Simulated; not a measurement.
A starting guess for B:

```yaml
crystal:
  lattice:
    - [1.87654, 0.00000, 0.00000]
    - [0.00000, 1.87654, 0.00000]
    - [0.00000, 0.00000, 1.87654]
  atoms:
    - { symbol: B, position: [0.00000, 0.00000, 0.00000] }
```

What pressure does r²SCAN in a plane-wave PAW code find here?

4.1 GPa.

Cell and atoms are relaxed under the start's symmetry. What changes?

The volume grows by 1.7 % and the energy changes by -1 meV/atom; space group Pm-3m. Structure at the end of this first relaxation, on a coarse k-mesh:
```yaml
crystal:
  lattice:
    - [1.88728, 0.00000, 0.00000]
    - [0.00000, 1.88728, 0.00000]
    - [0.00000, 0.00000, 1.88728]
  atoms:
    - { symbol: B, position: [0.00000, 0.00000, 0.00000] }
```

The cell is a constructed one: a structure type filled with these elements; neither database checked (COD, Materials Project) lists it. It is not the phase usual at ambient conditions (space group No. 166). The cell was relaxed with r²SCAN under the symmetry of its start; whether a distortion lowers the energy is not shown.

Potentials: the earlier of the program's two PAW sets. The files were generated under PBE; for other functionals the program regenerates the frozen cores, and for LDA and PBEsol the local potential too.
